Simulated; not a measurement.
Starting cell, LaTaO$_{4}$ (space group Cmc2_1):

```
LaTaO4
1.0
    1.95803    -7.22927     0.00000
    1.95803     7.22927     0.00000
    0.00000     0.00000     5.55795
La Ta O
2 2 8
Direct
  0.82910   0.17090   0.16776
  0.17090   0.82910   0.66776
  0.58593   0.41407   0.21653
  0.41407   0.58593   0.71653
  0.91332   0.08668   0.74941
  0.08668   0.91332   0.24941
  0.46747   0.53253   0.06232
  0.53253   0.46747   0.56232
  0.70030   0.29970   0.42379
  0.29970   0.70030   0.92379
  0.66533   0.33467   0.94679
  0.33467   0.66533   0.44679
```

A phonon eigenvector at Γ is frozen into this cell: atom i moves by Q times the vector below, so Q is the largest atomic displacement, in Å. The cell is held.

```
atom       x      y      z
----  ------  -----  -----
La1    0.004  0.000  0.000
La2   -0.004  0.000  0.000
Ta3   -0.004  0.000  0.000
Ta4    0.004  0.000  0.000
O5    -0.013  0.000  0.000
O6     0.013  0.000  0.000
O7     0.443  0.000  0.000
O8    -0.443  0.000  0.000
O9    -0.666  0.000  0.000
O10    0.666  0.000  0.000
O11    1.000  0.000  0.000
O12   -1.000  0.000  0.000
```

Level of theory: LDA (plane waves to 420 eV, PAW, scalar-relativistic). k mesh 7×7×5 (Γ-centred), Fermi-Dirac smearing 0.05 eV. E stands for the smeared free energy. LaTaO4 is run without spin polarisation. LaTaO4 was relaxed with its symmetry unable to fall. Spin-orbit coupling is left out, though Ta is heavy. ΔE is measured from the undisplaced structure.

| Q (Å) | ΔE (meV/cell) |
|---|---|
| -0.100 | 103.0 |
| -0.067 | 45.6 |
| -0.033 | 11.4 |
| 0.000 | 0.0 |
| 0.033 | 11.4 |
| 0.067 | 45.6 |
| 0.100 | 103.0 |

Task: Which DFPT wavenumber at Γ belongs to this mode?
A) 732 cm⁻¹
B) 326 cm⁻¹
C) 391 cm⁻¹
D) 518 cm⁻¹

Result: B, 326 cm⁻¹. The curvature of the scan gives 326 cm⁻¹

(A displaced cell: forces are minus the slopes of the energy, force constants its curvatures, and phonons follow from these.)
